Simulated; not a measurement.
Given:

SiO2:
```cif
data_O6Si3
_chemical_formula_sum 'Si3 O6'
_space_group_name_H-M_alt 'P 1'
_space_group_IT_number 1
_cell_length_a 5.02137
_cell_length_b 5.02137
_cell_length_c 5.50995
_cell_angle_alpha 90.000
_cell_angle_beta 90.000
_cell_angle_gamma 120.000
loop_
_space_group_symop_operation_xyz
  'x, y, z'
loop_
_atom_site_label
_atom_site_type_symbol
_atom_site_fract_x
_atom_site_fract_y
_atom_site_fract_z
_atom_site_occupancy
Si1 Si 0.52342 0.52342 0.00000 1
Si2 Si 0.47658 0.00000 0.33333 1
Si3 Si 0.00000 0.47658 0.66667 1
O1 O 0.25567 0.41447 0.79464 1
O2 O 0.58553 0.84120 0.12797 1
O3 O 0.15880 0.74433 0.46130 1
O4 O 0.41447 0.25567 0.20536 1
O5 O 0.84120 0.58553 0.87203 1
O6 O 0.74433 0.15880 0.53870 1
```

This is the PBE-relaxed structure.

Task: All from PBE (plane waves, PAW), unless another level is named. Estimate the smallest direct gap on the standard path.

Result: 5.98 eV.

Task: Give the formation energy from the elements (no fitted shifts).

Result: -2759 meV/atom.

Task: Predict the weight of the valence-edge state by species (Voronoi cells).

Result: O 97 %, Si 3 %.

Task: Give the conduction-band minimum.

Result: at Γ.

Task: And the valence-band maximum?

Result: at K.

Task: Predict the weight of the conduction-edge state by species (Voronoi cells).

Result: O 75 %, Si 25 %.

Space group P3_121. The cell was relaxed with PBE under the symmetry of its start. The references are the lowest solids computed at this level, not always the standard phases (solids in place of the gases).

Potentials: the earlier of the program's two PAW sets.
